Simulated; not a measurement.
Gd:
```xyz
2
Lattice="3.5402 0.0000 0.0000 -1.7701 3.0659 0.0000 0.0000 0.0000 5.6579" Properties=species:S:1:pos:R:3 pbc="T T T"
Gd     0.0000     2.0439     2.8290
Gd     1.7701     1.0220     0.0000
```
Starting moments (μB, in the order of the atoms Gd Gd): 7.5 -7.5.

Relaxed with PBE+D3(BJ). Special points in fractions of this cell's reciprocal vectors: Γ (0.000, 0.000, 0.000); M (0.500, 0.000, 0.000); K (0.333, 0.333, 0.000); A (0.000, 0.000, 0.500); L (0.500, 0.000, 0.500); H (0.333, 0.333, 0.500).

Task: List the band energies nearest the Fermi level at these points for PBE+D3(BJ) (plane waves, PAW).

Result: In eV from the Fermi level; about four levels below and three above (degenerate sets whole), none deeper than 8.9 eV; points with the same levels are listed once.

```
k                            below                above
---  -----------------------------  -------------------
Γ ↑        -4.41 -4.41 -4.39 -2.05  0.52 0.59 0.68 0.68
M ↑        -4.38 -1.89 -1.22 -1.06       0.45 0.63 0.69
K ↑        -1.03 -0.58 -0.18 -0.14       0.61 0.64 0.66
A ↑  -4.41 -4.41 -4.39 -3.42 -2.71  0.22 0.53 0.71 0.71
L ↑        -4.39 -2.04 -1.75 -0.35       0.36 0.59 0.69
H ↑        -0.60 -0.52 -0.49 -0.23       0.24 0.68 0.73
```

Space group P6_3/mmc (hcp (Mg type)). Symmetry was held in the PBE+D3(BJ) relaxation, as lowered by the spin order. The final state is antiferromagnetic, chosen from 5 collinear starts compared on coarse meshes (ties went to the first, and starts can fall back to one state), not a proven ground state. Textbook magnetic order: ferromagnetic. Caveat: open 4f shells can settle in a state that is not the lowest. No Hubbard U is applied. The pairwise dispersion correction was not fitted to metals. Point labels and valley counts follow the cell and symmetry of the run, lower than the named group. Scalar-relativistic: spin–orbit coupling is off unless named, which matters more the heavier the elements.

Potentials: the earlier of the program's two PAW sets.
